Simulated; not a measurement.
FeBiO3:
```
FeBiO3
1.0
    2.78768     1.60947     4.66583
   -2.78768     1.60947     4.66583
    0.00000    -3.21893     4.66583
Fe Bi O
2 2 6
Direct
  0.02111   0.02111   0.02111
  0.52111   0.52111   0.52111
  0.73844   0.73844   0.73844
  0.23844   0.23844   0.23844
  0.30971   0.78357   0.78357
  0.78357   0.78357   0.30971
  0.78357   0.30971   0.78357
  0.80971   0.28357   0.28357
  0.28357   0.28357   0.80971
  0.28357   0.80971   0.28357
```
The run is spin-polarised; directions of the spins, atom by atom: ↓ ↑ 0 0 0 0 0 0 0 0.

Cartesian axes are those of the cell as given.

Q: Give the high-frequency dielectric tensor and the Born effective charge tensors of the independent atoms from DFPT, PBEsol (plane waves, PAW).

A: 
ε∞:
```
13.0  0.00  0.00
0.00  13.0  0.00
0.00  0.00  10.5
```
Z* of atom 1 (Fe), rows: field, columns: displacement, in e:
```
4.37  0.00  0.00
0.00  4.37  0.00
0.00  0.00  3.22
```
Z* of atom 3 (Bi), rows: field, columns: displacement, in e:
```
4.48  0.00  0.00
0.00  4.48  0.00
0.00  0.00  4.00
```
Z* of atom 5 (O), rows: field, columns: displacement, in e:
```
-3.34  -0.67   0.03
-0.67  -2.56   0.02
 0.13   0.08  -2.41
```

Space group R3m. The workflow started from a Materials Project entry (that database holds measured and hypothetical structures alike); the Crystallography Open Database copy checked does not list it. It is not the phase usual at ambient conditions (space group No. 161). The cell was relaxed with PBEsol under the symmetry of its start, as lowered by the spin order. At this level the phase is dynamically unstable (imaginary phonons). Spin order of the final state: antiferromagnetic, chosen from 5 collinear starts compared on coarse meshes (ties went to the first, and starts can fall back to one state), not a proven ground state. No Hubbard U is applied. Spin–orbit coupling is left out wherever it is not named.

Potentials: the earlier of the program's two PAW sets. The files were generated under PBE; for other functionals the program regenerates the frozen cores, and for LDA and PBEsol the local potential too.
